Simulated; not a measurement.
# Property card for two-dimensional Ti$_{2}$NOS

Ti2NOS:
```yaml
crystal:
  lattice:
    - [3.06687, 0.00000, 0.00000]
    - [-1.53344, 2.65599, 0.00000]
    - [0.00000, 0.00000, 36.00000]
  atoms:
    - { symbol: O, position: [0.00000, 0.00000, 0.43206] }
    - { symbol: Ti, position: [0.33333, 0.66667, 0.45677] }
    - { symbol: N, position: [0.66667, 0.33333, 0.49113] }
    - { symbol: Ti, position: [0.00000, 0.00000, 0.52477] }
    - { symbol: S, position: [0.33333, 0.66667, 0.56794] }
```
The layer is periodic in x and y and isolated along z.

Method: r²SCAN+D4 (plane waves, PAW). Lattice and atoms are relaxed at this level; other levels are named.

Structure:

- In-plane lattice = a = 3.067 Å
- Distance between the outermost nuclei = 4.89 Å

Electronic structure:

- Electronic character: metallic
- Work function: 5.72 from the upper, 5.56 eV from the lower vacuum level
- Step of the vacuum level across the layer: 0.17 eV

Charges:

- Bader charges: O -1.21, Ti +1.77 to +2.10, N -1.80, S -0.86 e

Space group P3m1 (Janus MXene-type). The layer was typed in or built on a layer type; whether it exists free-standing was not checked. Symmetry was held in the r²SCAN+D4 relaxation; its stability against distortions is not shown here. The workflow began spin-polarised and lost its moments. The compound may be a true metal, but semilocal functionals without U, or a wrong spin order, can also close a gap.

Potentials: the later of the program's two PAW sets.
